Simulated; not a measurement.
Relaxed hypothetical Zr (diamond):

```
Zr
1.0
    0.00000     6.27825     6.27825
    3.13913     3.13913     6.27825
    3.13913     3.13913     0.00000
Zr
4
Direct
  0.00000   0.25000   0.25000
  0.50000   0.25000   0.25000
  0.00000   0.00000   0.00000
  0.50000   0.00000   0.00000
```

The atoms are displaced by Q × the pattern below (from a DFPT mode at X = (0.5, 0.5, 0.0), largest move 1; Q in Å), at fixed cell. It is one choice among 2 degenerate patterns. (q is in reciprocal vectors of the primitive cell; the cell shown is doubled to hold the pattern.)

```tsv
atom	x	y	z
Zr1	0.000	1.000	0.000
Zr2	0.000	-1.000	0.000
Zr3	1.000	0.000	0.000
Zr4	-1.000	0.000	0.000
```

Level of theory: PBE (plane waves to 420 eV, PAW, scalar-relativistic). k mesh 13×13×13 (Γ-centred), Fermi-Dirac smearing 0.05 eV. E stands for the smeared free energy. Stress and pressure are positive under compression. With partly filled bands, energies and forces of such displacements shift with the k mesh and the smearing. Zr is run without spin polarisation. Zr was placed on the diamond prototype; in this space group it isn't among the measured cells at hand, so it is a hypothetical phase, unless it forms under other conditions; at ambient conditions Zr is hcp (space group No. 194), and at high temperature bcc (No. 229). Zr was relaxed with its symmetry unable to fall. The zero of ΔE is the undisplaced structure.

| Q (Å) | ΔE (meV/cell) | P (GPa) | −dE/dQ from forces (eV/Å) |
|---|---|---|---|
| -0.660 | -4004 | -6.0 | -7.049 |
| -0.550 | -3176 | -4.4 | -7.910 |
| -0.440 | -2289 | -2.9 | -8.078 |
| -0.330 | -1431 | -1.8 | -7.383 |
| -0.220 | -696 | -0.9 | -5.832 |
| -0.110 | -185 | -0.3 | -3.290 |
| 0.000 | 0 | 0.0 | 0.000 |
| 0.110 | -185 | -0.3 | 3.290 |
| 0.220 | -696 | -0.9 | 5.832 |
| 0.330 | -1431 | -1.8 | 7.383 |
| 0.440 | -2289 | -2.9 | 8.078 |
| 0.550 | -3176 | -4.4 | 7.910 |
| 0.660 | -4004 | -6.0 | 7.049 |

Read from the data:

* **Energy at Q = 0.660 Å**: -4004 meV/cell
* **Space group of the distorted cell**: P4_12_12 (No. 92), lowered from Fd-3m
* **Symmetry of the curve**: even: the same for both signs
* **Harmonic wavenumber from the curvature (finite differences)**: 152i cm⁻¹
* **Wavenumber by perturbation theory (DFPT, on another k mesh)**: 154i cm⁻¹

(For displaced atoms, the force is minus the slope of the energy, and its curvature is a force constant, which sets phonon frequencies.)
